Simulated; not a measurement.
## Notes on YBRh₃

```
CELL_PARAMETERS angstrom
4.15309 0.00000 0.00000
0.00000 4.15309 0.00000
0.00000 0.00000 4.15309
ATOMIC_POSITIONS crystal
Y 0.00000 0.00000 0.00000
Rh 0.00000 0.50000 0.50000
Rh 0.50000 0.00000 0.50000
Rh 0.50000 0.50000 0.00000
B 0.50000 0.50000 0.50000
```

The numbers come from plane-wave PAW DFT: PBE, no spin polarisation, 420 eV, 8×8×8 Γ-centred k points, fermi-dirac occupations (width 0.1 eV). Nothing was relaxed.

**Electronic structure.** It is a metal, with about 3.4 states/eV a cell as the mean within 0.25 eV of the Fermi level, mostly Rh d (93 %).
**Charges.** Bader charges in e: Y +1.66, B -0.06, Rh -0.53. In the mean Y gives up most and Rh takes most.
**Formation energy.** -0.77 eV an atom against the elements' usual phases (free molecules for gases, crystals otherwise, with no correction for O₂ or N₂), so it is bound against them; other compounds may still compete. Relaxing would lower it.
**Stress.** The pressure is 6.8 GPa (compression positive), so with the atoms held at these fractions the cell would first expand.

Origin: a database entry at a rescaled volume. Caveats: many states at the Fermi level without spin polarisation, so a magnetic state may lie lower.

Time and hardware: the run behind this (5 atoms in its input) took 26 s on one thread (processor not recorded). The program was a development build.
